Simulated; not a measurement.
# How far is this WCl2 from the hull?

Method: DFT PBE, scalar-relativistic, plane waves, PAW. Settings: cutoff 420 eV, Γ-centred meshes spaced at most about 0.3 Å⁻¹, and about 0.25 Å⁻¹ or finer for metals (2π included), Gaussian smearing. Spin is collinear in cells that carry moments; the others ran without spin or lost their moments.

The zero of energy is the elements' standard structures at the same level (Cl₂ as a molecule); no fitted shifts are applied.

Temperature and zero-point effects are left out. No dispersion correction is applied, so the spacing and binding between layers, chains or molecules are poorly described (Cmce), and this can change margins and order among such cells. These runs have no spin–orbit coupling, which can matter for W. The magnetic state reached may not be the lowest.

The competitors are the elements and 4 reference phases of this chemical system (from databases or known types: WCl2, WCl4, WCl5, WCl6), relaxed at the same level; other known phases may be missing.

The candidate was reached from: random cell.

```
CELL_PARAMETERS angstrom
4.79206 0.00000 0.00000
-2.39603 4.15005 0.00000
0.00000 0.00000 2.94712
ATOMIC_POSITIONS crystal
W 0.00000 0.00000 0.00000
Cl 0.33333 0.66667 0.50000
Cl 0.66667 0.33333 0.50000
```

Question: Is it stable, and against what?

Answer: Not the lowest form: another structure of the same formula lies lower. Its formation energy is 1.459 eV/atom. The lowest competing phase at this composition is this:

```
phase    space group             source  share of atoms  ΔE_f (eV/atom)
 WCl2  Cmce (No. 64)  Materials Project          1.0000          -0.778
```

The candidate lies 2.24 eV/atom above this phase. The candidate matches no cell in the subsets of the Crystallography Open Database and the Materials Project at hand. The margin is far too high for a likely synthesis. It carries parallel moments up to 2.2 μB.
